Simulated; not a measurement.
BaPtSb-type ThAuSi

Method: LDA, scalar-relativistic; no spin polarisation; PAW, 420 eV, 8×8×8 k-mesh, Gaussian smearing of 0.05 eV; PAW files: the program's generated set soft_2.

```
Th Au Si
1.0
     4.24601    0.00000    0.00000
    -2.12300    3.67715    0.00000
     0.00000    0.00000    4.07867
Th Au Si
1 1 1
Direct
  0.00000 0.00000 0.00000
  0.66667 0.33333 0.50000
  0.33333 0.66667 0.50000
```

The start was a prototype's sites filled with these elements; the Crystallography Open Database holds the compound in this structure.

**Question.** Which orbitals carry the states at the Fermi level, and how many states are there?

**Answer.** Within 0.1 eV of it: Th 6d 66 %, Th 5f 12 %, Si 3p 10 % (shares among the projected shells; no valence p shell of Th is among them). The density of states at the Fermi level is about 2.7 states/eV per cell, averaged over 0.3 eV.

Density of states (tetrahedra, averaged over 0.4 eV; states/eV per cell of 3 atoms; energy in eV from the Fermi level; projections on Löwdin-orthogonalised atomic orbitals, summed over sites):

```
    E  total  Th 5f  Au 5d  Th 6d  Si 3p  Th 7s
-6.85    0.5    0.0    0.3    0.0    0.1    0.0
-6.45    4.5    0.0    2.8    0.3    0.8    0.1
-6.05    2.8    0.0    2.1    0.1    0.4    0.0
-5.65    7.5    0.1    6.4    0.3    0.4    0.1
-5.25    6.6    0.1    5.9    0.3    0.1    0.1
-4.85    2.2    0.0    1.5    0.2    0.1    0.0
-4.45    2.3    0.0    1.4    0.3    0.2    0.0
-4.05    1.1    0.0    0.4    0.2    0.2    0.0
-3.65    0.7    0.0    0.2    0.1    0.1    0.0
-3.25    0.8    0.0    0.2    0.2    0.2    0.1
-2.85    0.6    0.0    0.1    0.1    0.2    0.1
-2.45    1.2    0.0    0.1    0.3    0.5    0.1
-2.05    1.9    0.1    0.2    0.5    0.8    0.1
-1.65    1.7    0.1    0.2    0.5    0.7    0.0
-1.25    1.9    0.1    0.2    0.5    0.8    0.0
-0.85    2.8    0.2    0.2    1.0    1.1    0.0
-0.45    1.5    0.2    0.1    0.7    0.3    0.1
-0.05    2.6    0.3    0.1    1.6    0.3    0.1
 0.35    1.4    0.3    0.1    0.8    0.1    0.0
 0.75    0.2    0.1    0.0    0.1    0.0    0.0
 1.15    2.1    1.1    0.1    0.6    0.1    0.0
 1.55    4.3    2.9    0.2    0.7    0.2    0.0
 1.95    9.7    7.9    0.2    1.0    0.2    0.0
 2.35   12.0   11.0    0.1    0.5    0.1    0.0
 2.75    6.3    5.4    0.1    0.7    0.1    0.0
 3.15    2.3    1.2    0.1    0.7    0.1    0.0
 3.55    2.8    0.8    0.1    1.4    0.2    0.0
 3.95    3.4    0.8    0.1    1.6    0.3    0.2
 4.35    3.5    0.6    0.1    1.7    0.4    0.2
 4.75    3.0    0.3    0.1    1.5    0.4    0.2
 5.15    2.0    0.2    0.0    0.9    0.4    0.1
 5.55    2.0    0.2    0.1    0.6    0.5    0.3
 5.95    2.2    0.1    0.0    0.6    0.4    0.4
```

The calculation's cell holds 35 valence electrons, an odd number. Without magnetic order each band takes two, so one stays part-filled and the crystal must be a metal. (Only strong correlation, outside this picture, could make a Mott insulator of it.)

No spin–orbit coupling, a notable omission for heavy elements. Spin polarisation wasn't tried.

The LDA single point behind this (3 atoms in its input) took 22 s on 4 threads (processor not recorded). The command was `dft run input.yaml --threads 4 --pin off --max-ram 4096MiB --backend cpu --events-out ev --progress --plain --runs-dir out`. The program was a development build.
